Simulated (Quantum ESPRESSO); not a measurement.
Field gradients of Sb2O3 from PBE PAW (JTH datasets; density from pw.x of a modified build of Quantum ESPRESSO, gradients reconstructed from it by a script). The input of pw.x:

```
&CONTROL
  calculation = 'scf'
  prefix = 'x'
  pseudo_dir = './pseudo'
  outdir = './out'
  tprnfor = .true.
/
&SYSTEM
  ibrav = 0
  nat = 20
  ntyp = 2
  ecutwfc = 45
  ecutrho = 180
  occupations = 'fixed'
  nbnd = 100
/
&ELECTRONS
  conv_thr = 1e-11
/
ATOMIC_SPECIES
Sb 121.760 Sb.GGA_PBE-JTH.UPF
O 15.999 O.GGA_PBE-JTH.UPF
CELL_PARAMETERS angstrom
    0.000000000000     5.610400000000     5.610400000000
    5.610400000000     0.000000000000     5.610400000000
    5.610400000000     5.610400000000     0.000000000000
ATOMIC_POSITIONS crystal
Sb     0.906320000000     0.364560000000     0.364560000000
Sb     0.885440000000     0.885440000000     0.343680000000
Sb     0.364560000000     0.906320000000     0.364560000000
Sb     0.885440000000     0.885440000000     0.885440000000
Sb     0.364560000000     0.364560000000     0.364560000000
Sb     0.885440000000     0.343680000000     0.885440000000
Sb     0.364560000000     0.364560000000     0.906320000000
Sb     0.343680000000     0.885440000000     0.885440000000
O      0.814470000000     0.814470000000     0.185530000000
O      0.064470000000     0.064470000000     0.435530000000
O      0.185530000000     0.185530000000     0.814470000000
O      0.435530000000     0.435530000000     0.064470000000
O      0.185530000000     0.814470000000     0.814470000000
O      0.435530000000     0.064470000000     0.064470000000
O      0.814470000000     0.185530000000     0.185530000000
O      0.064470000000     0.435530000000     0.435530000000
O      0.814470000000     0.185530000000     0.814470000000
O      0.064470000000     0.435530000000     0.064470000000
O      0.185530000000     0.814470000000     0.185530000000
O      0.435530000000     0.064470000000     0.435530000000
K_POINTS automatic
4 4 4 0 0 0
```
The geometry is a computed Materials Project entry, not a measured one. It is Sb2O3 in Fd-3m; whether this form has been observed was not checked. Stability against distortions was not tested. Forces on the atoms reach 0.31 eV/Å at this level.

Vzz is the sum of three terms, each taken along its main axis: the smooth valence density, the ions (nucleus and frozen core) with the augmentation charges of all other spheres, and the all-electron minus smooth density in the atom's own sphere. The split hangs on the datasets.  Cores are frozen. Against all-electron runs on small test molecules, this scheme's |Vzz| missed by −2 to +6 % on O. Sb had no test against all-electron runs. Spin–orbit coupling is left out, a limit on Sb.

```
site                                smooth valence density  ions and other spheres  own sphere  Vzz (a.u.)
----------------------------------  ----------------------  ----------------------  ----------  ----------
Sb (atoms 1, 2, 3, 4, 5, 6, …)                       0.069                  -0.102           ?           ?
O (atoms 9, 10, 11, 12, 13, 14, …)                   0.093                   0.164           ?           ?
```

Question: Fill in the missing entries.

Answer: 
- Sb (atoms 1, 2, 3, 4, 5, 6, …), own sphere: -3.621
- Sb (atoms 1, 2, 3, 4, 5, 6, …), Vzz (a.u.): -3.654
- O (atoms 9, 10, 11, 12, 13, 14, …), own sphere: 0.754
- O (atoms 9, 10, 11, 12, 13, 14, …), Vzz (a.u.): 1.010
